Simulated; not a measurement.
# CaSi2Sb2: balancing the decomposition

Computed with DFT PBE, scalar-relativistic, plane waves, PAW. Settings: cutoff 420 eV, Γ-centred meshes spaced at most about 0.3 Å⁻¹, and about 0.25 Å⁻¹ or finer for metals (2π included), Gaussian smearing. No spin polarisation.

Energies over the elements count from the elements' standard structures at the same level, with no fitted energy shifts.

Temperature and zero-point effects are left out. These runs have no spin–orbit coupling, which can matter for Sb.

A trial structure of CaSi2Sb2 (reached from: Y2SeO2 type (P-3m1); relaxed: space group P-3m1 (No. 164), a = 4.997 Å, c = 5.862 Å) has a formation energy of 0.018 eV/atom. At its composition the lowest mixture among the elements and 9 reference phases computed alike (others may be missing) consists of these:

```
         phase             source  ΔE_f (eV/atom)
    Si (solid)            element          -0.001
CaSb2 (P2_1/m)  Materials Project          -0.619
```

The lowest database cell of Si (-0.001) lies slightly below the reference, hence the non-zero entry.

Question: Write the balanced decomposition and find its energy per atom, per formula unit and per mole of formula units.

Answer: Balancing Ca, Si and Sb gives CaSi2Sb2 → 2 Si + CaSb2. The left side holds 5 atoms, and the products take 2/5 (Si) and 3/5 (CaSb2) of them. The mixture therefore lies at 2/5 × (-0.001) + 3/5 × (-0.619) = -0.372 eV/atom. The reaction energy is -0.372 − (0.018) = -0.390 eV/atom. Times 5 atoms that is -1.950 eV per CaSi2Sb2, and times 96.485 it is -188 kJ per mole of CaSi2Sb2. Decomposition is downhill, so the trial structure is unstable against this mixture.
